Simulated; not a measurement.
## TePt, first-principles data

TePt:
```
CELL_PARAMETERS angstrom
      3.61049     0.00000     0.00000
      0.00000     3.53665     0.00000
      0.00000     0.00000     7.85335
ATOMIC_POSITIONS crystal
  Pt 0.25000 0.00000 0.86259
  Pt 0.75000 0.00000 0.13741
  Te 0.25000 0.50000 0.26560
  Te 0.75000 0.50000 0.73440
```

Space group Pmma (No. 51); conventional cell a = 3.6105 Å, b = 3.5366 Å, c = 7.8533 Å, α = β = γ = 90.00°.

Method: PBE in a plane-wave PAW code. The cell and atoms are relaxed at this level. Other levels are named where they apply.

Cell and energy:

| Item | Result |
|---|---|
| Volume per atom | 25.07 Å³ |
| Density | 10.69 g/cm³ |
| Formation energy from the elements (no fitted shifts) | -6.8 kJ/mol of atoms |

Electronic structure:

| Quantity | Value |
|---|---|
| Electronic character | metallic (no gap) |
| Density of states at the Fermi level | 0.36 states/eV per atom (mean over ±0.08 eV) |

The start of the workflow was typed in or built on a structure type; neither database checked (COD, Materials Project) lists it. COD files the formula under space group No. 166, 194. Its standing as an ambient phase is unchecked. The cell was relaxed with PBE under the symmetry of its start; its stability against distortions is not shown here. No spin polarisation was allowed. The volume moved by 28 % from the start of the relaxation. The references are the lowest solids computed at this level, not always the standard phases. Spin–orbit coupling is left out wherever it is not named.

Potentials: the earlier of the program's two PAW sets.
